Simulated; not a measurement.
All numbers below come from DFT PBE, scalar-relativistic, plane waves, PAW. All cells share a 420 eV cutoff and Γ-centred k meshes spaced at most about 0.3 Å⁻¹ (about 0.25 or finer for metals, 2π included). No spin polarisation.

Formation energies are uncorrected and refer to the elements' standard structures at the same level.

All energies are static (0 K, no zero-point motion).

The competitors are the elements and 12 reference phases of this chemical system (from databases or known types, among them Ge2Mo, Ge3Mo5, GeMo3, Ti3Ge, Ti5Ge3, Ti5Ge4, Ti6Ge5, TiGe), relaxed at the same level; other known phases may be missing.

Problem. Find a crystal containing Ti, Ge and Mo that lies within 0.1 eV/atom of the hull of database phases or under it, and is metallic.

Solution. TiGe8Mo3, space group Pmmm (No. 47), at -0.190 eV/atom against the elements, with no gap on its mesh. Ti is surrounded by 10 Ge at 2.74–2.84 Å, 2 Ti at 3.34 Å and 2 Mo at 3.35 Å; Ge on a site of symmetry m has 3 Mo at 2.72–2.82 Å, 5 Ge at 2.72–2.80 Å, 2 Ti at 2.74 Å and 4 Ge at 3.32–3.38 Å; around Ge on a site of symmetry mm2 lie 5 Mo at 2.72–2.83 Å, 5 Ge at 2.72–2.77 Å and 4 Ge at 3.34–3.35 Å; around Mo on a site of symmetry m2m lie 10 Ge at 2.72–2.82 Å and 4 Mo at 3.32–3.38 Å; 2 more sites not described.

```
Ti Ge Mo
1.0
     3.33526    0.00000    0.00000
     0.00000    6.69621    0.00000
     0.00000    0.00000    8.36742
Ti Ge Mo
1 8 3
Cartesian
  1.6676 3.3481 4.1837
  0.0000 5.0378 5.5433
  1.6676 0.0000 1.3580
  0.0000 1.6584 5.5433
  1.6676 3.3481 1.3415
  0.0000 5.0378 2.8241
  1.6676 0.0000 7.0095
  0.0000 1.6584 2.8241
  1.6676 3.3481 7.0259
  0.0000 5.0379 0.0000
  1.6676 0.0000 4.1837
  0.0000 1.6583 0.0000
```

The lowest competing mixture:

| phase | space group | source | share of atoms | ΔE_f (eV/atom) |
| --- | --- | --- | --- | --- |
| Ge2Mo | Pnma (No. 62) | COD | 0.7500 | -0.162 |
| TiGe2 | Fddd (No. 70) | COD | 0.2500 | -0.424 |

The candidate lies 37 meV/atom above it. The candidate matches no cell in the subsets of the Crystallography Open Database and the Materials Project at hand. That margin is within the range where metastable phases are often made. Whether it is a true minimum wasn't tested by phonons. The answer needn't be unique; the calculation gave this one.
